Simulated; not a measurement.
A run. Input:

Input:
```yaml
crystal:
  lattice:
    - [-4.3200015083, 4.3200015083, 3.5829760574]
    - [4.3200015083, -4.3200015083, 3.5829760574]
    - [4.3200015083, 4.3200015083, -3.5829760574]
  atoms:
    - { symbol: Mn, position: [0.5, 0.5, 0.0] }
    - { symbol: Tl, position: [0.0, 0.5, 0.5] }
    - { symbol: Tl, position: [0.5, 0.0, 0.5] }
    - { symbol: Sn, position: [0.0, 0.0, 0.0] }
    - { symbol: Te, position: [0.5764693036, 0.9243269432, 0.0] }
    - { symbol: Te, position: [0.0756730568, 0.0756730568, 0.6521423604] }
    - { symbol: Te, position: [0.9243269432, 0.5764693036, 0.0] }
    - { symbol: Te, position: [0.4235306964, 0.4235306964, 0.3478576396] }
kpoints:
  mp_grid: { grid: [5, 5, 5] }
  band_path:
    path:
      - [[0.0, 0.0, 0.0], [0.0, 0.0, 0.5], [-0.5, 0.5, 0.5], [0.0, 0.0, 0.0], [0.4219729036, 0.4219729036, -0.4219729036]]  # Γ-X-M-Γ-Z
      - [[-0.4219729036, 0.5780270964, 0.4219729036], [-0.5, 0.5, 0.5]]  # Z_0-M
      - [[0.0, 0.0, 0.5], [0.25, 0.25, 0.25], [0.0, 0.5, 0.0], [0.0, 0.0, 0.0]]  # X-P-N-Γ
      - [VBM, CBM]
    npoints: 14
hamiltonian:
  xc: r2scan
  dispersion: d4
  pseudopotentials: { kind: paw }
magnetization: { spin_polarized: true }
scf:
  n_extra_bands: 18
  convergence: { dr2_threshold: 0.0000000001 }
  occupations: { method: gaussian, width: 0.02 }
checkpoint: { write: static.run }
output:
  forces: true
  stress: true
  eigenvalues: true
  cutoff_correction: 700 eV
  dos:
    e_range: [-15.0, 12.0]
    de: 0.05
    nscf_kmesh: { grid: [8, 8, 8] }
    projected: { site_lists: { cell: [Mn, Sn, Te, Tl] } }
```

Output (shortened):

```
Pseudopotential: Mn, paw, valence charge 15
Pseudopotential: Tl, paw, valence charge 13
Pseudopotential: Sn, paw, valence charge 14
Pseudopotential: Te, paw, valence charge 16
Functional definition: r2SCAN
Crystal: 8 atoms, lattice volume = 267.468 Å³
Basis set: ecut = 500 eV, 6765 PW (Γ), exchange–correlation on 216×216×216 points (64 copies of the dense FFT grid, shifted against one another)
Bands: 78, of which v1, the nominal top of the filled ones, is band 60 counted from 1 (59 counted from 0)
Symmetry: 8 space group operations
Space group: I-42m (ITA 121), of the structure as read, at distance tolerance 6.4e-5 Å
k-points: 18 of 125 (time reversal used)
iter 1 solved again at ethr=1.27e-3 eV; its pass at ethr=3.10e-3 eV (dr2=1.51e0 eV) is discarded
SCF iter   1: F=—  HF=-60842.412442 eV  |F-HF|=—  |Δ(HF+E_count)|=         —  Δρ=1.39e-2 (↑1.39e-2 ↓9.62e-3)  dr2=1.47e0  dr2_τ=5.04e-3  dr2_m=6.77e-2  M=5.000 μB ∫|m|=5.034 μB  β_m=1.00  ethr=1.27e-3  ⟨swp⟩=4.1  Hψ=16032  notcnv=0
Mixer restart at iter 1: flushing history
preconditioner: auto → Resta (q_TF=auto, 2.384 Å⁻¹)
spin=Collinear: Resta preconditioning applied to the charge; magnetization (m = ρ↑ − ρ↓) channel mixes plain (no charge-response kernel on spin).
SCF iter   2: F=—  HF=-60842.581005 eV  |F-HF|=—  |Δ(HF+E_count)|=   1.69e-1  Δρ=7.76e-3 (↑6.67e-3 ↓7.76e-3)  dr2=7.56e-1  dr2_τ=3.54e-3  dr2_m=3.43e-3  M=5.000 μB ∫|m|=5.067 μB  β_m=1.00  ethr=1.23e-3  ⟨swp⟩=3.3  Hψ=4719  notcnv=0  defer=23  κ⁻¹=1.0e0(r=1)
SCF iter   3: F=—  HF=-60843.197582 eV  |F-HF|=—  |Δ(HF+E_count)|=   6.17e-1  Δρ=4.58e-3 (↑4.58e-3 ↓4.36e-3)  dr2=3.11e-1  dr2_τ=6.66e-4  dr2_m=6.27e-4  M=5.000 μB ∫|m|=5.081 μB  β_m=1.00  ethr=6.35e-4  ⟨swp⟩=2.4  Hψ=3528  notcnv=0  defer=396  κ⁻¹=2.2e-1(r=2)
SCF iter   4: F=—  HF=-60843.391015 eV  |F-HF|=—  |Δ(HF+E_count)|=   1.93e-1  Δρ=1.73e-3 (↑1.73e-3 ↓1.73e-3)  dr2=5.48e-2  dr2_τ=1.81e-4  dr2_m=3.86e-4  M=5.000 μB ∫|m|=5.075 μB  β_m=1.00  ethr=2.61e-4  ⟨swp⟩=3.0  Hψ=4022  notcnv=0  defer=396  κ⁻¹=4.0e-2(r=3)
SCF iter   5: F=—  HF=-60843.359118 eV  |F-HF|=—  |Δ(HF+E_count)|=         —  Δρ=7.12e-4 (↑6.93e-4 ↓7.12e-4)  dr2=6.67e-3  dr2_τ=4.04e-5  dr2_m=4.64e-5  M=5.000 μB ∫|m|=5.064 μB  β_m=1.00  ethr=4.60e-5  ⟨swp⟩=3.2  Hψ=4482  notcnv=0  defer=388
Mixer restart at iter 5: flushing history
SCF iter   6: F=—  HF=-60843.372746 eV  |F-HF|=—  |Δ(HF+E_count)|=   1.36e-2  Δρ=5.42e-4 (↑5.42e-4 ↓5.33e-4)  dr2=3.53e-3  dr2_τ=1.75e-5  dr2_m=1.55e-5  M=5.000 μB ∫|m|=5.065 μB  β_m=1.00  ethr=5.60e-6  ⟨swp⟩=1.5  Hψ=2930  notcnv=0  defer=388  κ⁻¹=1.0e0(r=1)
SCF iter   7: F=—  HF=-60843.390710 eV  |F-HF|=—  |Δ(HF+E_count)|=   1.80e-2  Δρ=2.84e-4 (↑2.81e-4 ↓2.84e-4)  dr2=8.37e-4  dr2_τ=5.05e-6  dr2_m=7.02e-7  M=5.000 μB ∫|m|=5.068 μB  β_m=1.00  ethr=2.96e-6  ⟨swp⟩=2.0  Hψ=4353  notcnv=0  defer=388  κ⁻¹=2.2e-2(r=2)
SCF iter   8: F=—  HF=-60843.392950 eV  |F-HF|=—  |Δ(HF+E_count)|=   2.24e-3  Δρ=1.71e-4 (↑1.67e-4 ↓1.71e-4)  dr2=3.61e-4  dr2_τ=1.04e-6  dr2_m=2.06e-6  M=5.000 μB ∫|m|=5.068 μB  β_m=1.00  ethr=7.03e-7  ⟨swp⟩=1.4  Hψ=2842  notcnv=0  defer=388  κ⁻¹=5.2e-3(r=3)
SCF iter  19: F=-60843.393844 eV  HF=-60843.393844 eV  |F-HF|=2.18e-11  |Δ(HF+E_count)|=  2.18e-11  Δρ=3.34e-8 (↑2.97e-8 ↓3.34e-8)  dr2=1.14e-11  dr2_τ=3.70e-14  dr2_m=5.97e-14  M=5.000 μB ∫|m|=5.068 μB  ethr=1.00e-12  ⟨swp⟩=10.3  Hψ=14337  notcnv=0
WARN: dispersion: an atom stands within reach of a switch of its C6 between two reference coordination numbers of its element …
SCF 1 converged in 19 iterations: F = -60843.393844 eV  dr2 = 1.14e-11
Stability not checked (another_mixer)
NSCF: frozen V_eff on 30 k-points
NSCF: frozen V_eff on 30 k-points
NSCF: frozen V_eff on 30 k-points
NSCF: frozen V_eff on 6 k-points
NSCF: frozen V_eff on 8 k-points
NSCF: frozen V_eff on 13 k-points
NSCF: frozen V_eff on 12 k-points
NSCF: frozen V_eff on 7 k-points
NSCF: frozen V_eff on 8 k-points
NSCF: frozen V_eff on 8 k-points
NSCF: frozen V_eff on 1 k-points
NSCF: frozen V_eff on 4 k-points
NSCF: frozen V_eff on 4 k-points
NSCF: frozen V_eff on 4 k-points
NSCF: frozen V_eff on 4 k-points
NSCF: frozen V_eff on 130 k-points
NSCF: frozen V_eff on 59 k-points
SCF converged after 19 iterations
Magnetization: 5.0000 μB (62.0000 up, 57.0000 down)
Absolute magnetization: 5.0730 μB (∫|ρ↑−ρ↓|, with the PAW one-centre terms)
Spin contamination: 0.0275 ħ² per cell (⟨S²⟩ above its minimum at these occupations)
Per-site moments (μB) at R_I (Å): [(4.425067781950427, 1.147324665111523), (0.011973848742890742, 1.4779776236775), (0.01197384874289075, 1.4779776236775), (0.014084418929275587, 1.1458076696015425), (0.019645107481209866, 1.1458076696015425), …
Free energy (F): -60843.393844 eV
Harris-Foulkes:  -60843.393844 eV  (|F-HF|=2.18e-11)
Internal energy: -60843.393844 eV  (E = F + TS)
E sigma→0 (E₀):  -60843.393844 eV
Estimated correction to a cutoff of 700 eV: -0.007258 eV
Fermi energy:    7.823434 eV
--- Per-component energies (eV) ---
  E_band       = -1684.615391
  E_kinetic    = 1869.380812
  E_local      = -11247.345224  (includes V_loc(G=0)·N_el)
  E_nonlocal   = -381.879219
  E_hartree    = 5920.765668
  E_xc         = -1378.416188
  E_vxc        = -1019.158866  (∫ρ·V_xc dr)
  E_paw        = -44606.757542  (= ΣΔE_a)
  E_vpaw       = -2815.648474  (= ΣTr[D̂ρ^β])
  E_aug_tail   = -0.000124  (compensation charges beyond the density's cutoff)
  E_vtau       = 68.504265  (kinetic-family band-sum trace: ∫τ·v_τ [+ j·A + Jᵃ·Aᵃ] dr)
  E_ewald      = -11021.724525
  E_disp       = -1.088722  (pairwise vdW)
  E_core_change = 3.671221  (= ΣΔE_core)
  E_smearing   =  0.000000  (= −TS)
  E_closure    = 0.000000  (closes the sum)
  Σ components = -60843.393844   (vs F -60843.393844, Δ=0.00e0)
  [band-id]    e_kinetic+e_local+e_nonlocal+2·e_hartree+e_vxc+e_vpaw+e_augmentation_tail+e_vtau = -1684.615494   (vs E_band -1684.615391, Δ=-1.03e-4)
--- Forces (eV/Å), atoms counted from 1 ---
  atom   1  Mn     0.00000000     0.00000000     0.00000000
  atom   2  Tl     0.00000000     0.00000000     0.00000000
  atom   3  Tl     0.00000000     0.00000000     0.00000000
  atom   4  Sn     0.00000000     0.00000000     0.00000000
  atom   5  Te    -0.00024311     0.00024311    -0.00038035
  atom   6  Te     0.00024311     0.00024311     0.00038035
  atom   7  Te     0.00024311    -0.00024311    -0.00038035
  atom   8  Te    -0.00024311    -0.00024311     0.00038035
  max |Σ_I F_I| component: 6.94e-18 eV/Å
--- Stress (GPa, compression-positive) ---
       -0.003877       0.000000       0.000000
        0.000000      -0.003877       0.000000
        0.000000       0.000000      -0.000693
  P = ⅓ Tr σ = -0.0028 GPa (-0.028 kbar)
--- Band table (eV; the first three rows and the last of 36) ---
  k-point 0 ↑: bands = ["-77.6285", "-45.1183", "-45.1183", "-45.0999", "-29.5489", "-29.5489", "-29.5486", "-29.5478", "-29.4965", "-29.4960", "-29.4948", "-29.4948", "-29.4886", "-29.4880", "-29.4880", "-29.4878", "-29.3649", "-29.3645", "-29.3640", …
  k-point 1 ↑: bands = ["-77.6285", "-45.1183", "-45.1183", "-45.0999", "-29.5491", "-29.5489", "-29.5484", "-29.5478", "-29.4964", "-29.4959", "-29.4949", "-29.4948", "-29.4886", "-29.4881", "-29.4880", "-29.4878", "-29.3649", "-29.3645", "-29.3640", …
  k-point 2 ↑: bands = ["-77.6285", "-45.1183", "-45.1183", "-45.0999", "-29.5492", "-29.5489", "-29.5481", "-29.5479", "-29.4962", "-29.4958", "-29.4951", "-29.4948", "-29.4884", "-29.4882", "-29.4880", "-29.4878", "-29.3648", "-29.3644", "-29.3642", …
  k-point 17 ↓: bands = ["-71.5146", "-39.0228", "-39.0114", "-39.0114", "-29.5427", "-29.5422", "-29.5413", "-29.5412", "-29.4913", "-29.4912", "-29.4905", "-29.4905", "-29.4800", "-29.4799", "-29.4795", "-29.4795", "-29.3594", "-29.3590", "-29.3589", …
```

Cost: roughly 40 core-minutes on shared cores.

The first step of the workflow began from a Materials Project structure, measured or hypothetical; the Crystallography Open Database files this formula in space group No. 121, but the cells were not matched. Its standing as an ambient phase is unchecked. Symmetry was held in the r²SCAN+D4 relaxation; whether a distortion lowers the energy is not shown. The run started spin-polarised, from moments set by site (left out of the input above). The final state is ferromagnetic, the only order run, not a proven ground state. The cell computed holds one magnetic atom, so no antiferromagnetic order was within reach. Other orbital occupations within this spin state were not tried. No Hubbard U is applied. Spin–orbit coupling is left out wherever it is not named.

Potentials: the later of the program's two PAW sets.

The program is a plane-wave DFT code.
